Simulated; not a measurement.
According to plane-wave PAW PBEsol, Re in the dhcp (α-La type) structure (P6_3/mmc) relaxes to a = 2.751 Å, c = 8.875 Å. Re on 2a has 12 nearest neighbours from 2.73 Å (cuboctahedral); Re on 2c has 12 nearest neighbours from 2.73 Å (anticuboctahedral).

Electronic character: metallic (no gap).

The workflow started from a Materials Project entry (that database holds measured and hypothetical structures alike). Its sites differ from those of the usual phase in this space group: another stacking or structure type. Symmetry was held in the PBEsol relaxation; whether a distortion lowers the energy is not shown. The run is not spin-polarised. Axis ratios of metals converge slowly with the k-mesh, so a and c are less sure than the volume. Scalar-relativistic: spin–orbit coupling is off unless named, which matters more the heavier the elements.

Potentials: the earlier of the program's two PAW sets. The files were generated under PBE; for other functionals the program regenerates the frozen cores, and for LDA and PBEsol the local potential too.
